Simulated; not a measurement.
**How far is this Al2Te2O from the hull?**

All numbers below come from DFT PBE, scalar-relativistic, plane waves, PAW. Settings: cutoff 420 eV, Γ-centred meshes spaced at most about 0.3 Å⁻¹, and about 0.25 Å⁻¹ or finer for metals (2π included), Gaussian smearing. No spin polarisation.

Formation energies are uncorrected and refer to the elements' standard structures at the same level (O₂ as a molecule).

Temperature and zero-point effects are left out. No dispersion correction is applied, so the spacing and binding between layers, chains or molecules are poorly described (Al2Te2O P-3m1, Al2Te3 P2_1/c). These runs have no spin–orbit coupling, which can matter for Te. The reference form of Te is held partly by dispersion forces, which this level lacks.

The competitors are the elements and 13 reference phases of this chemical system (from databases or known types, among them Al11O18, Al2O, Al2O3, Al2Te, Al2Te3, Al2Te5, Al7Te10, AlO2), relaxed at the same level; some compounds that the Crystallography Open Database lists (AlO) aren't among them, so the margin is a lower bound.

The candidate was reached from: Nd2SO2 type (P-3m1).

```
Al Te O
1.0
     3.57513    0.00000    0.00000
    -1.78756    3.09615    0.00000
     0.00000    0.00000   10.10722
Al Te O
2 2 1
Direct
  0.33333 0.66667 0.11604
  0.66667 0.33333 0.88396
  0.33333 0.66667 0.71222
  0.66667 0.33333 0.28778
  0.00000 0.00000 0.00000
```

The lowest competing mixture at this composition:

| phase | space group | source | share of atoms | ΔE_f (eV/atom) |
| --- | --- | --- | --- | --- |
| Al2O3 | R-3c (No. 167) | Materials Project | 0.3333 | -2.978 |
| Al2Te3 | P2_1/c (No. 14) | Materials Project | 0.6667 | -0.456 |

**Question.** What are the hull's energy here, the candidate's formation energy and its margin?

**Answer.** The hull lies at -1.297 eV/atom, the weighted sum of the last column. The candidate has -0.506 eV/atom, which is at least 0.79 eV/atom above it. The candidate matches no cell in the subsets of the Crystallography Open Database and the Materials Project at hand. A phase this far over the hull is unlikely to be made.
